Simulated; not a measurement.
How much energy warms a nanoscale cell?

A comparison from first-principles data. The energy that a pulse needs to warm a small volume, and the thermal time constant, scale with heat capacity per volume.

The reference row is α-quartz SiO2. A cube of 10 nm edge is warmed by 100 K from 300 K, with the heat capacity held at its 300 K value. All rows have a gap.

Data:

Computed with a plane-wave PAW program. C_V, highest phonon, zero-point energy, vibrational entropy: LDA, harmonic phonons over the whole zone; volume per atom: LDA, relaxed cell.

Working rules: share of the Dulong–Petit value = C_V/24.94; C per volume = C_V/(0.6022 V); energy = C per volume × edge³ × ΔT, with 1 nm³ = 10⁻²¹ cm³.

| crystal | C_V at 300 K (J/(K·mol of atoms)) | V (Å³/atom) | highest phonon (cm⁻¹) | zero-point energy (meV/atom) | vibrational entropy at 300 K (J/(K·mol of atoms)) | share of 3R (%) | C per volume (J/(K·cm³)) | energy (fJ) |
|---|---|---|---|---|---|---|---|---|
| α-quartz SiO2, reference | 14.9 | 12.23 | 1233 | 104 | 14.3 | 60 | 2.023 | 0.20 |
| ZnSnO3 (R3c) | 19.4 | 10.93 | 695 | 64 | 20.1 | 78 | 2.947 | 0.29 |
| MgH2 (rutile) | 11.9 | 9.72 | 1501 | 137 | 10.8 | 48 | 2.033 | 0.20 |
| 4H-ZnO | 19.8 | 11.32 | 563 | 60 | 22.0 | 79 | 2.905 | 0.29 |
| MgF2 (rutile) | 20.0 | 10.42 | 634 | 61 | 18.8 | 80 | 3.187 | 0.32 |

Model phases, started by placing the elements on a structure type or from a typed cell, with no claim that they are known: 4H-ZnO. Spin–orbit coupling is left out unless named.

Worked example:

Worked for MgF2:

share of 3R: 100 × 20.0/24.94 = 80 %; heat capacity per volume: 20.0/(0.6022 × 10.42) = 3.187 J/(K·cm³); energy: 3.187 × 10³ × 100 × 10⁻⁶ = 0.32 fJ.

Result:

In order of heat capacity per volume, lowest first: α-quartz SiO2 (2.023 ± 0.11) ≈ MgH2 (2.033 ± 0.11), 4H-ZnO (2.905 ± 0.16) ≈ ZnSnO3 (2.947 ± 0.16), MgF2 (3.187 ± 0.17). The ± follows from allowances picked for this note (C_V 2 %, volume per atom 4 %, 3 % for the model), carried to first order and added in quadrature; ≈ joins neighbours closer than their two ± added in quadrature. At the edge of that rule, so that a last digit could turn the call: MgF2 and ZnSnO3. None of the 4 others lies clearly below the reference on this figure; 4H-ZnO, ZnSnO3 and MgF2 lie clearly above it, so they take more energy to warm.

Caveats:

Constant-volume harmonic values; C_P is higher, by little in stiff crystals and by several percent in soft ones. Where several phases of a formula are at hand, those over 0.1 eV/atom above the lowest were not drawn (by r²SCAN where it compared them, else by the largest value; a layered or molecular lowest phase counts only with a dispersion term); other phases could lie lower still. Each row is the phase named, which need not be the stable one under ambient conditions. Rows were sampled with a lean to familiar crystals, related or not, whatever their agreement with measurement; tables with many equal figures were not kept. Limits of the draw: crystals with a gap; no unfamiliar magnets, and cubic perovskites only if shown or known to be stable. As a rule kept out of such tables: 4f compounds, open-shell compounds run without a Hubbard term, cells found unstable in the tests at hand, cells close to a higher symmetry, and runs set to a pressure or over 12 % in volume from the crystal's fullest run.
